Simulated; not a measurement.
SbO2:
```yaml
crystal:
  lattice:
    - [6.11540, 2.46214, 0.00000]
    - [-6.11540, 2.46214, 0.00000]
    - [-1.26702, 0.00000, 5.38615]
  atoms:
    - { symbol: Sb, position: [0.71217, 0.71217, 0.75000] }
    - { symbol: Sb, position: [0.28783, 0.28783, 0.25000] }
    - { symbol: Sb, position: [0.50000, 0.00000, 0.00000] }
    - { symbol: Sb, position: [0.00000, 0.50000, 0.50000] }
    - { symbol: O, position: [0.49063, 0.67906, 0.03442] }
    - { symbol: O, position: [0.50937, 0.32094, 0.96558] }
    - { symbol: O, position: [0.67906, 0.49063, 0.46558] }
    - { symbol: O, position: [0.32094, 0.50937, 0.53442] }
    - { symbol: O, position: [0.84483, 0.22199, 0.80830] }
    - { symbol: O, position: [0.15517, 0.77801, 0.19170] }
    - { symbol: O, position: [0.22199, 0.84483, 0.69170] }
    - { symbol: O, position: [0.77801, 0.15517, 0.30830] }
```

Relaxed with PBE. Special points in fractions of this cell's reciprocal vectors: Γ (0.000, 0.000, 0.000); C (0.293, 0.293, 0.000); C2 (-0.293, 0.707, 0.000); Y2 (-0.500, 0.500, 0.000); M2 (-0.500, 0.500, 0.500); D (-0.271, 0.729, 0.500); D2 (0.271, 0.271, 0.500); A (0.000, 0.000, 0.500); L2 (0.000, 0.500, 0.500); V2 (0.000, 0.500, 0.000).

**Question.** List the band energies nearest the valence-band maximum at these points for the unnamed program at the PBE level (PAW).

**Answer.** In eV from the valence-band maximum; about four levels below and three above (degenerate sets whole), none deeper than 8.9 eV; points with the same levels are listed once.

```
k                     below                above
--  -----------------------  -------------------
Γ    -1.16 -0.96 -0.21 0.00       2.22 3.89 4.07
C   -1.04 -0.64 -0.53 -0.17       2.69 3.59 4.12
Y2  -1.04 -0.61 -0.39 -0.31       2.04 3.43 4.22
M2  -1.00 -1.00 -0.46 -0.46  3.89 3.89 4.72 4.72
D   -0.92 -0.92 -0.51 -0.51  3.59 3.59 4.83 4.83
A   -1.04 -1.04 -0.52 -0.52  3.22 3.22 4.71 4.71
L2  -1.01 -0.88 -0.58 -0.40       3.27 4.35 4.37
V2  -0.80 -0.65 -0.60 -0.15       2.85 3.36 4.26
```

Space group C2/c. The workflow started from a Materials Project entry (that database holds measured and hypothetical structures alike); the Crystallography Open Database files this formula in space group No. 15, but the cells were not matched. Its standing as an ambient phase is unchecked. The PBE relaxation kept the symmetry of its start; its stability against distortions is not shown here. Scalar-relativistic: spin–orbit coupling is off unless named, which matters more the heavier the elements.

Potentials: the earlier of the program's two PAW sets.
